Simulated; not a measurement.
**What DFT gives for As3Ir**

```xyz
16
Lattice="-4.3290 4.3290 4.3290 4.3290 -4.3290 4.3290 4.3290 4.3290 -4.3290" Properties=species:S:1:pos:R:3 pbc="T T T"
As    0.0000    2.9697    1.3593
As    0.0000    5.6883    1.3593
As    4.3290    1.3593    2.9697
As    4.3290   -1.3593    2.9697
As    1.3593    0.0000    2.9697
As    1.3593    0.0000    5.6883
As    2.9697    4.3290    1.3593
As    2.9697    4.3290   -1.3593
As    2.9697    1.3593    0.0000
As    5.6883    1.3593    0.0000
As    1.3593    2.9697    4.3290
As   -1.3593    2.9697    4.3290
Ir    2.1645    2.1645    2.1645
Ir    2.1645    2.1645   -2.1645
Ir   -2.1645    2.1645    2.1645
Ir    2.1645   -2.1645    2.1645
```

Method: r2SCAN, no spin polarisation; PAW, plane waves to 500 eV, 4×4×4 Γ-centred mesh, fermi-dirac occupations (width 0.1 eV), atoms fixed.

Electronic structure: Counting bands on this mesh leaves a gap of 0.29 eV, but it is narrow, so a finer mesh and a narrower smearing would have to settle it.
Formation energy: -0.41 eV an atom against the elements' usual phases (free molecules for gases, crystals otherwise, with no correction for O₂ or N₂), so it is bound against them; other compounds may still compete. Relaxing would lower it.
Contacts: As–Ir at 2.45 Å: least valence density 0.62 e/Å³ and ELF 0.47 there. As–As at 2.72 Å: least valence density 0.40 e/Å³ and ELF 0.78 there. Both are smooth PAW fields, read partly inside the augmentation spheres.
Charges: Bader charges in e: As +0.09, Ir -0.28. In the mean As gives up most and Ir takes most.
Stress: The pressure is -4.1 GPa (compression positive), so with the atoms held at these fractions the cell would first shrink; the forces are large, so a full relaxation may end otherwise.

Origin: a known structure type with other elements, at an estimated volume, so it need not be a known compound. Caveats: the gap is not wide against the smearing.

Cost: the run behind this (16 atoms in its input) needed 5.3 min on one thread (processor not recorded). The program was a development build.
